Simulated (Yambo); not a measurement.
Yambo run on CsICl2 (space group R-3m, No. 166). The wavefunctions come from this Quantum ESPRESSO step (PBEsol, PseudoDojo standard norm-conserving files, fully relativistic):

```
&CONTROL
  calculation = 'nscf'
  pseudo_dir = './pseudo'
  outdir = './out'
/
&SYSTEM
  ibrav = 0
  nat = 4
  ntyp = 3
  ecutwfc = 70.0
  ecutrho = 280.0
  occupations = 'fixed'
  force_symmorphic = .true.
  nbnd = 400
  noncolin = .true.
  lspinorb = .true.
/
&ELECTRONS
  conv_thr = 4e-09
  diago_full_acc = .true.
  diago_thr_init = 1e-08
/
ATOMIC_SPECIES
Cl 35.4500 Cl.upf
I 126.9045 I.upf
Cs 132.9055 Cs.upf
CELL_PARAMETERS angstrom
  3.105687130092   1.793069300578   4.101974863000
 -3.105687130092   1.793069300578   4.101974863000
 -0.000000000000  -3.586138601155   4.101974863000
ATOMIC_POSITIONS crystal
Cl   0.706319174000   0.706319174000   0.706319174000
Cl   0.293680826000   0.293680826000   0.293680826000
I   0.500000000000   0.500000000000   0.500000000000
Cs  -0.000000000000   0.000000000000   0.000000000000
K_POINTS automatic
2 2 2 0 0 0
```

Yambo input:

```
rim_cut
gw0
dyson
el_el_corr
HF_and_locXC
ppa
em1d
RandQpts= 1000000
RandGvec= 1 Ry
EXXRLvcs= 70 Ry
VXCRLvcs= 280 Ry
Chimod= "HARTREE"
% BndsRnXp
 1 | 398 |
%
NGsBlkXp= 7 Ry
% LongDrXp
 1.0 | 1.0 | 1.0 |
%
PPAPntXp= 27.2114 eV
% GbndRnge
 1 | 398 |
%
GTermKind= "BG"
DysSolver= "n"
ExtendOut
% QPkrange
 1 | 1 | 30 | 31 |
 2 | 2 | 30 | 31 |
 3 | 3 | 30 | 31 |
 4 | 4 | 28 | 32 |
%
```

k points by index: 1 = Γ, 2 = L, 3 = F, 4 = Z.

Table of the .qp output:

```
#    K-point    Band    Eo [eV]    E [eV]    E-Eo [eV]    Vxc [eV]    Vnlxc [eV]    Sc|Eo [eV]    Sc|E [eV]    dSc/dw|Eo [eV]    Re(Z)    Im(Z)
#
    1    30    -0.907170    -2.339133    -1.431963    -11.62573    -15.19841    1.793824    2.140715    -6.581418    0.805069    -0.011815
    1    31    2.612294    3.633030    1.020736    -13.09983    -9.140661    -2.696051    -2.938435    -6.461249    0.808115    -0.897460E-3
    2    30    -0.345749    -1.721192    -1.375443    -12.32255    -15.74557    1.722281    2.047573    -6.434956    0.808745    -0.001344
    2    31    2.248165    3.196517    0.948353    -12.37549    -8.554838    -2.653737    -2.872298    -6.270721    0.812712    -0.001240
    3    30    -0.053114    -1.420443    -1.367329    -12.42853    -15.79775    1.680273    2.001897    -6.400135    0.809583    -0.001387
    3    31    2.406952    3.395390    0.988439    -12.82525    -8.930315    -2.673660    -2.906499    -6.409491    0.809358    -0.001172
    4    28    -0.536859    -1.923596    -1.386737    -12.66019    -16.26605    1.886695    2.219121    -6.522452    0.806647    -0.001491
    4    29    0.000000    -1.367739    -1.367739    -12.26831    -15.60155    1.645570    1.965501    -6.364562    0.810440    -0.001393
    4    30    0.000000    -1.367739    -1.367739    -12.26831    -15.60155    1.645570    1.965501    -6.364562    0.810440    -0.001393
    4    31    2.279829    3.262128    0.982298    -12.64246    -8.750422    -2.679757    -2.909743    -6.370491    0.810298    -0.001271
    4    32    2.279829    3.262128    0.982298    -12.64246    -8.750422    -2.679757    -2.909743    -6.370491    0.810298    -0.001271
```
(The two width columns are left out.) Convergence of these settings isn't established.

Geometry relaxed with PBEsol.
